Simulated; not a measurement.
## BeS, first-principles data

BeS (CsCl type, Pm-3m), a = b = c = 2.9414 Å, α = β = γ = 90.00°.

Space group Pm-3m (No. 221), CsCl type; conventional cell a = b = c = 2.941 Å, α = β = γ = 90.00°.

Method: r²SCAN (plane waves, PAW). The cell and atoms are relaxed at this level. Other levels are named where they apply.

Cell and energy:

- Volume per atom = 12.72 Å³
- Density = 2.68 g/cm³
- Formation energy from the elements (no fitted shifts) = 0.49 eV/atom

Electronic structure:

- Electronic character = metallic (no gap)
- Density of states at the Fermi level = 0.45 states/eV per atom (mean over ±0.08 eV)

Mechanics:

Bulk modulus (Birch–Murnaghan fit): 82.7 GPa
Pressure derivative B′: 3.9
Elastic constants (relaxed ions, GPa): C11 = 115, C12 = 65.8, C44 = -48.9
Mechanical stability: unstable (C has a negative eigenvalue)

Charges:

* **Bader charges**: Be +1.58, S -1.58 e

A made-up cell: these elements were put on the sites of a structure type; neither database checked (COD, Materials Project) lists it. COD files the formula under space group No. 216, so this cell is a model. It is not the stable phase: at this level it lies above the elements in energy and is unstable to shear. The cell was relaxed with r²SCAN under the symmetry of its start. As this level gives no gap, shear constants depend on the k-mesh and smearing (Fermi–Dirac, 0.1 eV here). The references are the lowest solids computed at this level, not always the standard phases.

Potentials: the earlier of the program's two PAW sets. The files were generated under PBE; for other functionals the program regenerates the frozen cores, and for LDA and PBEsol the local potential too.
